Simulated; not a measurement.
NiBr₂ in space group R-3m (No. 166; Ni on 3a, Br on 6c) under volume change, DFT-r²SCAN+D4 with PAW potentials, shape and atoms relaxed at each volume.

| V (Å³/atom) | E − E(relaxed) (meV/atom) | P (GPa) | gap on the k-mesh (eV) |
|---|---|---|---|
| 21.624 | 17.6 | 3.12 | 1.52 |
| 22.337 | 6.9 | 1.73 | 1.59 |
| 23.050 | 1.5 | 0.73 | 1.65 |
| 23.763 | 0.0 | 0.00 | 1.70 |
| 24.476 | 1.2 | -0.50 | 1.74 |
| 25.189 | … | … | … |
| 25.902 | … | … | … |

Task: Fill in the missing entries.

Result: 
- 25.902, E − E(relaxed) (meV/atom): 7.7
- 25.902, P (GPa): -0.91
- 25.902, gap on the k-mesh (eV): 1.78
- 25.189, E − E(relaxed) (meV/atom): 4.0
- 25.189, P (GPa): -0.84
- 25.189, gap on the k-mesh (eV): 1.76

Task: What does a third-order Birch–Murnaghan fit give for V₀, B₀ and B′?

Result: V₀ = 23.76 Å³/atom, B₀ = 19.8 GPa, B′ = 12.1.

Task: How does the gap respond to pressure near equilibrium?

Result: dE_g/d ln V ≈ 1.4 eV, so dE_g/dP = −(dE_g/d ln V)/B₀ ≈ -70 meV/GPa (for the gap sampled on this mesh).

The workflow started from an entry of the Crystallography Open Database (COD). Its standing as an ambient phase is unchecked. The cell was relaxed with r²SCAN+D4 under the symmetry of its start; its stability against distortions is not shown here. The final state is ferromagnetic, chosen from 4 collinear starts compared on coarse meshes (ties went to the first, and starts can fall back to one state), not a proven ground state. Other orbital occupations within this spin state were not tried. No Hubbard U is applied. Scalar-relativistic: spin–orbit coupling is off unless named, which matters more the heavier the elements.

Potentials: the later of the program's two PAW sets.
